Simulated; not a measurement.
Formation energies at 0 K from the unnamed program at the PBE level (PAW), against the elements in the same set-up, with no fitted corrections:

```json
[
 {"phase": "Sn3O4, Pbam (Sn on 4h, Sn on 2c, O on 4g, O on 4h)", "ΔH_f (eV/atom)": "-1.340"},
 {"phase": "SnO, zinc blende", "ΔH_f (eV/atom)": "-0.789"},
 {"phase": "SnO2, rutile", "ΔH_f (eV/atom)": "-1.595"}
]
```

**Question.** Is SnO2, rutile stable against these phases and the elements?

**Answer.** The lowest competing mixture is 0.78 Sn3O4 + 0.22 O (fractions of atoms) at -1.043 eV/atom, so it lies 553 meV/atom below it and is stable within this set. Both competing oxides here are hypothetical structures. The usual litharge-type SnO and the known form of Sn3O4 are not in the set, and lower-lying competitors could make this margin smaller.

Typed or built starts, not in the databases checked: Sn3O4, Pbam (Sn on 4h, Sn on 2c, O on 4g, O on 4h); SnO, zinc blende. Not the usual ambient phase: SnO, zinc blende. All cells were relaxed under the symmetry of their starts (and spin orders); stability against distortions was not tested throughout. Spin–orbit coupling is left out wherever it is not named.

Potentials: the earlier of the program's two PAW sets.

Formation energies count from the lowest solids of the elements computed at the same level, not from gases.
